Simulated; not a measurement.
## KClO4: excitons and shallow donors from band masses and screening

Computed with DFT PBEsol, scalar-relativistic, plane waves, PAW.

Plane waves to 420 eV, a k mesh through Γ of 6×6×6 on the computed 6-atom cell and Gaussian smearing (0.02 eV); no spin polarisation.

Relaxed cell: F-43m, a = 7.493 Å, b = 7.493 Å, c = 7.493 Å, α = 90.00°, β = 90.00°, γ = 90.00°, 6 atoms in the primitive cell. Whether it is the stable form of this composition wasn't checked.

The calculation gives a Kohn–Sham gap of 5.32 eV, an electron mass of 0.6 mₑ and a hole mass of 2.88 mₑ (harmonic means over x, y, z and over the bands degenerate at each edge), and ε∞ = 2.50 (independent particles, mean of the diagonal).

Estimate the binding energy and radius of a Wannier–Mott exciton and of a shallow donor, and say whether the hydrogenic model can hold.

The reduced mass is μ = mₙmₕ/(mₙ + mₕ) = 0.497 mₑ, with mₙ and mₕ the band masses. With E_b = 13.606 eV × μ/ε² and a = 0.529 Å × ε/μ (μ in mₑ) the exciton has E_b = 1078 meV and a = 2.7 Å. For a donor μ is the electron mass: 1303 meV and 2.2 Å. The radius isn't large against the shortest lattice vector (5.30 Å), so the continuum picture is doubtful and the numbers are only a scale. In a polar crystal the ions screen too, so a state bound more weakly than an optical phonon feels the larger static constant, which lowers the energy and widens the orbit. The other way, the small Kohn–Sham gap and the missing local fields make ε∞ too large and the masses tend to be too light, which underbinds. The edges lie at different points of the zone, so the exciton is indirect.

Cost: 4 runs of about 2.5 core-minutes in all, on Arm Neoverse V2 (shared hosts).